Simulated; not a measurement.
Polymorphs of FeS, each relaxed with plane-wave PAW PBE:

A: NiAs type (P6_3/mmc)
a = b = 3.330 Å, c = 5.090 Å, α = β = 90.00°, γ = 120.00°

| atom | site | symmetry | x | y | z |
|---|---|---|---|---|---|
| Fe | 2a | -3m. | 0.0000 | 0.0000 | 0.0000 |
| S | 2c | -6m2 | 0.3333 | 0.6667 | 0.2500 |

B: P4/nmm
a = 3.592 Å, b = 3.592 Å, c = 5.915 Å, α = 90.00°, β = 90.00°, γ = 90.00°

```json
[
 {"atom": "Fe", "site": "2a", "symmetry": "-4m2", "x": "0.0000", "y": "0.0000", "z": "0.0000"},
 {"atom": "S", "site": "2c", "symmetry": "4mm", "x": "0.5000", "y": "0.0000", "z": "0.2051"}
]
```

Task: Rank these by energy per atom at 0 K (lowest first), as PBE gives it.

Result: B (+0 meV/atom), A (+271 meV/atom)

Standing as an ambient phase not checked: A; B. Began spin-polarised and lost the moments: A; B. Weakly bound layers, chains or molecules computed without a dispersion correction, so cells and soft constants are ill determined: B. All cells were relaxed under the symmetry of their starts (and spin orders); stability against distortions was not tested throughout.

Energies hold the estimated change up to a 700 eV cutoff; steps of a few meV lie near the error of the meshes.

Potentials: the later of the program's two PAW sets.
